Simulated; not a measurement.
Input:

Input:
```yaml
crystal:
  lattice:
    - [3.0124038455, 0.0, 0.0]
    - [0.0, 3.8866502653, 0.0]
    - [0.0, 0.0, 5.6354762508]
  atoms:
    - { symbol: Ti, position: [0.5, 0.0, 0.8571014555] }
    - { symbol: Ti, position: [0.0, 0.5, 0.1428985445] }
    - { symbol: N, position: [0.5, 0.5, 0.9167314297] }
    - { symbol: N, position: [0.0, 0.0, 0.0832685703] }
    - { symbol: F, position: [0.0, 0.0, 0.6242311895] }
    - { symbol: F, position: [0.5, 0.5, 0.3757688105] }
kpoints:
  mp_grid: { grid: [9, 7, 5] }
basis: { xc_grid: 2 }
hamiltonian:
  xc: lda
  pseudopotentials: { kind: paw }
scf:
  occupations: { method: gaussian, width: 0.01 }
relax:
  f_tol: 0.002
  max_steps: 60
  cell: { stress_tol: 0.03 }
output: { eigenvalues: true }
```

Output (shortened):

```
Pseudopotential: Ti, paw, valence charge 12
Pseudopotential: N, paw, valence charge 5
Pseudopotential: F, paw, valence charge 7
Functional definition: SPW92
Crystal: 6 atoms, lattice volume = 65.981 Å³
Basis set: ecut = 420 eV, 1281 PW (Γ), exchange–correlation on 48×54×80 points (8 copies of the dense FFT grid, shifted against one another)
Bands: 30, of which v1, the nominal top of the filled ones, is band 24 counted from 1 (23 counted from 0)
Symmetry: 8 space group operations
Space group: Pmmn (ITA 59), of the structure as read, at distance tolerance 4.0e-5 Å
k-points: 60 of 315
SCF iter   1: F=—  HF=-7244.214129 eV  |F-HF|=—  |Δ(HF+E_count)|=         —  Δρ=1.86e-2  dr2=1.71e-1  ethr=1.77e-3  ⟨swp⟩=5.9  Hψ=7703  notcnv=0
preconditioner: auto → none
SCF iter   2: F=—  HF=-7244.195077 eV  |F-HF|=—  |Δ(HF+E_count)|=   1.91e-2  Δρ=1.52e-2  dr2=1.13e-1  ethr=3.57e-4  ⟨swp⟩=2.1  Hψ=3504  notcnv=0  defer=97
SCF iter   3: F=—  HF=-7244.169386 eV  |F-HF|=—  |Δ(HF+E_count)|=   2.57e-2  Δρ=3.55e-3  dr2=7.38e-3  ethr=2.36e-4  ⟨swp⟩=2.2  Hψ=2940  notcnv=0  defer=97
SCF iter   4: F=—  HF=-7244.168700 eV  |F-HF|=—  |Δ(HF+E_count)|=   6.86e-4  Δρ=2.54e-3  dr2=3.82e-3  ethr=1.54e-5  ⟨swp⟩=2.1  Hψ=2907  notcnv=0  defer=97
SCF iter   5: F=—  HF=-7244.168020 eV  |F-HF|=—  |Δ(HF+E_count)|=   6.80e-4  Δρ=8.27e-4  dr2=1.36e-4  ethr=7.97e-6  ⟨swp⟩=2.4  Hψ=2657  notcnv=0  defer=97
SCF iter   6: F=—  HF=-7244.167989 eV  |F-HF|=—  |Δ(HF+E_count)|=   3.08e-5  Δρ=1.29e-4  dr2=2.91e-6  ethr=2.84e-7  ⟨swp⟩=2.2  Hψ=2695  notcnv=0  defer=97
SCF iter   7: F=—  HF=-7244.167983 eV  |F-HF|=—  |Δ(HF+E_count)|=   5.81e-6  Δρ=2.77e-5  dr2=1.41e-7  ethr=6.07e-9  ⟨swp⟩=2.5  Hψ=2713  notcnv=0  defer=97
SCF iter   8: F=-7244.167983 eV  HF=-7244.167983 eV  |F-HF|=5.24e-10  |Δ(HF+E_count)|=   2.55e-9  Δρ=3.45e-6  dr2=2.76e-9  ethr=2.08e-10  ⟨swp⟩=8.0  Hψ=6658  notcnv=0
SCF 1 converged in 8 iterations: F = -7244.167983 eV  dr2 = 2.76e-9
relax step   1: F+E_penalty+E_count = -7244.16798344 eV  Δ(F+E_penalty+E_count) = +0.000e0 eV  max|allowed force component| = 3.144e-3 eV/Å  Δτ_max = 0.0000 Å  P = -0.005 GPa  Ω = 65.981 Å³  (8 SCF iters, dr2 threshold 1.00e-7 eV, accepted)
Crystal: 6 atoms, lattice volume = 65.961 Å³
iter 1 solved again at ethr=2.17e-8 eV; its pass at ethr=3.10e-3 eV (dr2=1.04e-5 eV) is discarded
SCF iter   1: F=—  HF=-7244.168102 eV  |F-HF|=—  |Δ(HF+E_count)|=         —  Δρ=1.30e-4  dr2=1.09e-5  ethr=2.17e-8  ⟨swp⟩=2.0  Hψ=9924  notcnv=0
preconditioner: auto → none
SCF iter   2: F=—  HF=-7244.168104 eV  |F-HF|=—  |Δ(HF+E_count)|=   2.38e-6  Δρ=1.10e-4  dr2=6.67e-6  ethr=2.17e-8  ⟨swp⟩=2.0  Hψ=2726  notcnv=0
SCF iter   3: F=—  HF=-7244.168100 eV  |F-HF|=—  |Δ(HF+E_count)|=   4.69e-6  Δρ=4.60e-5  dr2=1.03e-6  ethr=1.39e-8  ⟨swp⟩=2.0  Hψ=2754  notcnv=0
SCF iter   4: F=—  HF=-7244.168099 eV  |F-HF|=—  |Δ(HF+E_count)|=   1.34e-7  Δρ=2.65e-5  dr2=3.37e-7  ethr=2.15e-9  ⟨swp⟩=2.0  Hψ=2633  notcnv=0
SCF iter   5: F=—  HF=-7244.168099 eV  |F-HF|=—  |Δ(HF+E_count)|=   6.01e-8  Δρ=1.04e-5  dr2=1.38e-8  ethr=7.03e-10  ⟨swp⟩=2.0  Hψ=2444  notcnv=0
SCF iter   6: F=-7244.168099 eV  HF=-7244.168099 eV  |F-HF|=2.13e-10  |Δ(HF+E_count)|=   3.46e-9  Δρ=2.69e-6  dr2=8.94e-10  ethr=1.62e-11  ⟨swp⟩=4.0  Hψ=5824  notcnv=0
SCF 2 converged in 6 iterations: F = -7244.168099 eV  dr2 = 8.94e-10
relax step   2: F+E_penalty+E_count = -7244.16809934 eV  Δ(F+E_penalty+E_count) = -1.159e-4 eV  max|allowed force component| = 1.569e-3 eV/Å  Δτ_max = 0.0006 Å  P = +0.000 GPa  Ω = 65.961 Å³  energy of the carried Pulay correction = +1.093e-4 eV  (6 SCF …
Crystal: 6 atoms, lattice volume = 65.952 Å³
iter 1 solved again at ethr=6.32e-9 eV; its pass at ethr=3.10e-3 eV (dr2=3.03e-6 eV) is discarded
SCF iter   1: F=—  HF=-7244.168153 eV  |F-HF|=—  |Δ(HF+E_count)|=         —  Δρ=7.78e-5  dr2=3.10e-6  ethr=6.32e-9  ⟨swp⟩=3.0  Hψ=9921  notcnv=0
preconditioner: auto → none
SCF iter   2: F=—  HF=-7244.168152 eV  |F-HF|=—  |Δ(HF+E_count)|=   7.65e-7  Δρ=5.52e-5  dr2=1.56e-6  ethr=6.32e-9  ⟨swp⟩=2.0  Hψ=2696  notcnv=0
SCF iter   3: F=—  HF=-7244.168152 eV  |F-HF|=—  |Δ(HF+E_count)|=   2.81e-7  Δρ=2.69e-5  dr2=3.29e-7  ethr=3.25e-9  ⟨swp⟩=2.0  Hψ=2754  notcnv=0
SCF iter   4: F=—  HF=-7244.168152 eV  |F-HF|=—  |Δ(HF+E_count)|=   4.71e-8  Δρ=1.46e-5  dr2=9.26e-8  ethr=6.86e-10  ⟨swp⟩=2.0  Hψ=2513  notcnv=0
SCF iter   5: F=—  HF=-7244.168152 eV  |F-HF|=—  |Δ(HF+E_count)|=   1.77e-8  Δρ=6.13e-6  dr2=4.29e-9  ethr=1.93e-10  ⟨swp⟩=2.0  Hψ=2437  notcnv=0
SCF iter   6: F=-7244.168152 eV  HF=-7244.168152 eV  |F-HF|=6.00e-11  |Δ(HF+E_count)|=  8.25e-10  Δρ=1.55e-6  dr2=2.39e-10  ethr=5.70e-12  ⟨swp⟩=4.0  Hψ=5839  notcnv=0
SCF 3 converged in 6 iterations: F = -7244.168152 eV  dr2 = 2.39e-10
relax step   3: F+E_penalty+E_count = -7244.16815182 eV  Δ(F+E_penalty+E_count) = -5.248e-5 eV  max|allowed force component| = 3.321e-4 eV/Å  Δτ_max = 0.0004 Å  P = +0.004 GPa  Ω = 65.952 Å³  energy of the carried Pulay correction = +1.604e-4 eV  (6 SCF …
Crystal: 6 atoms, lattice volume = 65.952 Å³
iter 1 solved again at ethr=2.72e-8 eV; its pass at ethr=3.10e-3 eV (dr2=1.30e-5 eV) is discarded
SCF iter   1: F=—  HF=-7244.168040 eV  |F-HF|=—  |Δ(HF+E_count)|=         —  Δρ=4.94e-6  dr2=2.73e-9  ethr=2.72e-8  ⟨swp⟩=3.1  Hψ=12511  notcnv=0
preconditioner: auto → none
SCF iter   2: F=—  HF=-7244.168041 eV  |F-HF|=—  |Δ(HF+E_count)|=   1.43e-6  Δρ=2.64e-6  dr2=2.52e-9  ethr=5.68e-12  ⟨swp⟩=3.0  Hψ=3989  notcnv=0
SCF iter   3: F=—  HF=-7244.168041 eV  |F-HF|=—  |Δ(HF+E_count)|=  6.55e-11  Δρ=1.87e-6  dr2=1.26e-9  ethr=5.26e-12  ⟨swp⟩=2.0  Hψ=2640  notcnv=0
SCF iter   4: F=—  HF=-7244.168041 eV  |F-HF|=—  |Δ(HF+E_count)|=  1.11e-10  Δρ=8.73e-7  dr2=1.24e-10  ethr=2.62e-12  ⟨swp⟩=2.0  Hψ=2257  notcnv=0
SCF iter   5: F=-7244.168041 eV  HF=-7244.168041 eV  |F-HF|=1.82e-11  |Δ(HF+E_count)|=  5.46e-12  Δρ=2.58e-7  dr2=1.99e-11  ethr=1.00e-12  ⟨swp⟩=4.7  Hψ=8525  notcnv=0
SCF 4 converged in 5 iterations: F = -7244.168041 eV  dr2 = 1.99e-11
relax step   4: F+E_penalty+E_count = -7244.16804145 eV  Δ(F+E_penalty+E_count) = +1.104e-4 eV  max|allowed force component| = 3.335e-4 eV/Å  Δτ_max = 0.0000 Å  P =  0.000 GPa  Ω = 65.952 Å³  stress off target by 2.63e-2 GPa  SCF on the basis re-selected at …
basis re-selected at this cell: Δ(F+E_penalty+E_count) = +1.104e-4 eV, ΔP = -0.004 GPa vs the last step
the relaxation is at rest under the 8 symmetry operations that the run kept from its start: a minimum is not shown …
SCF converged after 5 iterations
Stability not checked: this state was not tested for a lower state beside it, because too few of the mixer's solves of this state at the end of the SCF gave a …
Free energy (F): -7244.168041 eV
Harris-Foulkes:  -7244.168041 eV  (|F-HF|=1.82e-11)
Internal energy: -7244.168041 eV  (E = F + TS)
E sigma→0 (E₀):  -7244.168041 eV
Fermi energy:    9.422957 eV
--- Per-component energies (eV) ---
  E_band       = -446.577073
  E_kinetic    = 1219.958844
  E_local      = -3685.991485  (includes V_loc(G=0)·N_el)
  E_nonlocal   = 261.159408
  E_hartree    = 1435.115729
  E_xc         = -470.986803
  E_vxc        = -600.793929  (∫ρ·V_xc dr)
  E_paw        = -2605.060228  (= ΣΔE_a)
  E_vpaw       = -511.145991  (= ΣTr[D̂ρ^β])
  E_aug_tail   = 0.004588  (compensation charges beyond the density's cutoff)
  E_ewald      = -3399.406587
  E_core_change = 1.038492  (= ΣΔE_core)
  E_smearing   =  0.000000  (= −TS)
  E_closure    = 0.000000  (closes the sum)
  Σ components = -7244.168041   (vs F -7244.168041, Δ=0.00e0)
  [band-id]    e_kinetic+e_local+e_nonlocal+2·e_hartree+e_vxc+e_vpaw+e_augmentation_tail = -446.577106   (vs E_band -446.577073, Δ=-3.29e-5)
--- Forces (eV/Å), atoms counted from 1 ---
  atom   1  Ti     0.00000000     0.00000000    -0.00001169
  atom   2  Ti     0.00000000     0.00000000     0.00001169
  atom   3  N      0.00000000     0.00000000     0.00001463
  atom   4  N      0.00000000     0.00000000    -0.00001463
  atom   5  F      0.00000000     0.00000000    -0.00033354
  atom   6  F      0.00000000     0.00000000     0.00033354
  max |Σ_I F_I| component: 0.00e0 eV/Å
--- Stress (GPa, compression-positive) ---
       -0.026331       0.000000       0.000000
        0.000000       0.014011       0.000000
        0.000000       0.000000       0.011567
  P = ⅓ Tr σ = -0.0003 GPa (-0.003 kbar)
--- Band table (eV; the first three rows and the last of 60) ---
  k-point 0: bands = ["-47.8963", "-47.8043", "-24.6661", "-24.5416", "-24.4593", "-24.3930", "-24.2438", "-24.2365", "-14.3866", "-13.9983", "-5.5324", "-4.1935", "2.6164", "2.7384", "3.0689", "3.4941", "3.6478", "4.3244", "4.6406", "5.9952", "6.5474", …
  k-point 1: bands = ["-47.8962", "-47.8044", "-24.6642", "-24.5414", "-24.4614", "-24.3929", "-24.2438", "-24.2366", "-14.3737", "-14.0091", "-5.5464", "-4.2048", "2.5853", "3.0382", "3.0865", "3.4562", "3.6341", "4.3155", "4.6668", "6.0345", "6.3203", …
  k-point 2: bands = ["-47.8962", "-47.8044", "-24.6612", "-24.5412", "-24.4650", "-24.3928", "-24.2440", "-24.2368", "-14.3511", "-14.0285", "-5.5687", "-4.2232", "2.6640", "3.1237", "3.3864", "3.4772", "3.6117", "4.3037", "4.7050", "5.9114", "6.0332", …
  k-point 59: bands = ["-47.8162", "-47.8126", "-24.8165", "-24.8123", "-24.4627", "-24.4577", "-24.3112", "-24.3111", "-14.0642", "-14.0499", "-3.8868", "-3.8112", "2.6589", "2.6794", "3.0287", "3.0472", "3.7151", "3.7438", "4.6080", "4.6992", "5.7475", …
--- Relaxed structure (3 steps of the walk, 3 accepted, 1 SCFs on fresh bases) ---
  F+E_penalty+E_count = -7244.16804145 eV   max|allowed force component| = 3.335e-4 eV/Å   (the final SCF, on the basis selected at the relaxed cell)
  cell:  # Å, volume = 65.9518 Å³
    - [3.013083906548909, 0.0, 0.0]
    - [0.0, 3.8859808755443566, 0.0]
    - [0.0, 0.0, 5.6326729413742695]
  atoms:
    - { symbol: Ti, position: [0.5, 0.0, 0.8569901348207896] }
    - { symbol: Ti, position: [0.0, 0.5000000000000001, 0.14300986517921035] }
    - { symbol: N, position: [0.5, 0.5000000000000001, 0.9167569857634076] }
    - { symbol: N, position: [0.0, 0.0, 0.08324301423659254] }
    - { symbol: F, position: [0.0, 0.0, 0.6240545250468803] }
    - { symbol: F, position: [0.5, 0.5000000000000001, 0.3759454749531198] }
```

Cost: roughly 40 core-seconds on shared cores.

The first step of the workflow began from a Materials Project structure, measured or hypothetical; the Crystallography Open Database copy checked does not list it. Whether it is the stable phase at ambient conditions was not checked. The LDA relaxation kept the symmetry of its start; whether a distortion lowers the energy is not shown. No spin polarisation was allowed. A crystal of weakly bound layers computed without a dispersion correction: the cell and the soft elastic constants depend strongly on that.

Potentials: the later of the program's two PAW sets.

The program is a plane-wave DFT code.
